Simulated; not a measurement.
Relaxed KNbO3 (tetragonal-perovskite type, space group P4mm):

```
CELL_PARAMETERS angstrom
      7.98536     0.00000     0.00000
      0.00000     3.99268     0.00000
      0.00000     0.00000     4.22274
ATOMIC_POSITIONS crystal
  Nb 0.25000 0.50000 0.45861
  Nb 0.75000 0.50000 0.45861
  K  0.00000 0.00000 0.94096
  K  0.50000 0.00000 0.94096
  O  0.25000 0.50000 0.89285
  O  0.75000 0.50000 0.89285
  O  0.25000 0.00000 0.40679
  O  0.75000 0.00000 0.40679
  O  0.00000 0.50000 0.40679
  O  0.50000 0.50000 0.40679
```

A phonon eigenvector at X = (0.5, 0.0, 0.0) is frozen into this cell: atom i moves by Q times the vector below, so Q is the largest atomic displacement, in Å. The cell is held. (q is in reciprocal vectors of the primitive cell; the cell shown is doubled to hold the pattern.)

```json
[
 {"atom": "Nb1", "x": "-0.070", "y": "0.000", "z": "0.000"},
 {"atom": "Nb2", "x": "0.070", "y": "0.000", "z": "0.000"},
 {"atom": "K3", "x": "0.000", "y": "0.000", "z": "-0.020"},
 {"atom": "K4", "x": "0.000", "y": "0.000", "z": "0.020"},
 {"atom": "O5", "x": "-0.603", "y": "0.000", "z": "0.000"},
 {"atom": "O6", "x": "0.603", "y": "0.000", "z": "0.000"},
 {"atom": "O7", "x": "0.214", "y": "0.000", "z": "0.000"},
 {"atom": "O8", "x": "-0.214", "y": "0.000", "z": "0.000"},
 {"atom": "O9", "x": "0.000", "y": "0.000", "z": "1.000"},
 {"atom": "O10", "x": "0.000", "y": "0.000", "z": "-1.000"}
]
```

Calculation: PBE (plane waves to 420 eV, PAW, scalar-relativistic). k mesh 4×8×8 (Γ-centred), Fermi-Dirac smearing 0.05 eV. E stands for the smeared free energy. KNbO3 is run without spin polarisation. KNbO3 was relaxed with its symmetry unable to fall. This is a high-temperature form of KNbO3. The zero of ΔE is the undisplaced structure.

```
Q (Å)    ΔE (meV/cell)
-------  -------------
-0.1000           89.1
-0.0833           61.8
-0.0667           39.5
-0.0500           22.2
-0.0333       withheld
-0.0167            2.5
0.0000             0.0
0.0167             2.5
0.0333        withheld
0.0500            22.2
0.0667            39.5
0.0833            61.8
0.1000            89.1
```

Q: Fit an even polynomial form (powers 2, 4) to the given rows and predict ΔE at Q = -0.0333.

A: Least squares on the 11 given rows: ΔE = (8871)·Q² + (4103)·Q⁴, in meV/cell with Q in Å; root-mean-square residual 0.03 meV/cell. At -0.0333 the fit gives 9.8 meV/cell; the calculation gives 9.9 meV/cell, so the interpolation is off by -0.1 (-1.0 %). The quadratic term alone would give 9.8 meV/cell.

(For displaced atoms, the force is minus the slope of the energy, and its curvature is a force constant, which sets phonon frequencies.)
